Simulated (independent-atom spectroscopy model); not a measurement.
Pt: photoelectron survey

Material: Pt, density 21.45 g/cm³ (nominal value). Peak areas are calculated for a homogeneous solid (computed cross sections, dipole angular factors, TPP-2M paths, tabulated binding energies of the elements, no chemical shifts). The TPP-2M gap parameter is set to 0, which shortens the paths if the solid is an insulator. At this photon energy non-dipole terms are ignored and TPP-2M is extrapolated. Listed are full shells bound by more than 14 eV, with kinetic energy above 150 eV and area above 1 % of the strongest (a doublet is listed only if both partners pass the cuts on binding and kinetic energy, and then whole if its stronger partner passes 1 %); Auger lines and the 2s levels of N, O and F are left out, and shallow levels are bands in real solids.

Conditions: photon energy 9251.7 eV, 54.7° between source and analyser.

Peaks as binding energy (eV) (assignment, relative intensity): 51.7 (Pt 5p3/2, 5.0), 65.3 (Pt 5p1/2, 3.1), 71.2 (Pt 4f7/2, 1.6), 74.5 (Pt 4f5/2, 1.4), 101.7 (Pt 5s, 3.2), 314.6 (Pt 4d5/2, 18.1), 331.6 (Pt 4d3/2, 13.9), 519.4 (Pt 4p3/2, 28.9), 609.1 (Pt 4p1/2, 17.1), 725.4 (Pt 4s, 15.0), 2122.0 (Pt 3d5/2, 74.6), 2202.0 (Pt 3d3/2, 56.5), 2645.0 (Pt 3p3/2, 100.0), 3027.0 (Pt 3p1/2, 54.9), 3296.0 (Pt 3s, 41.3).
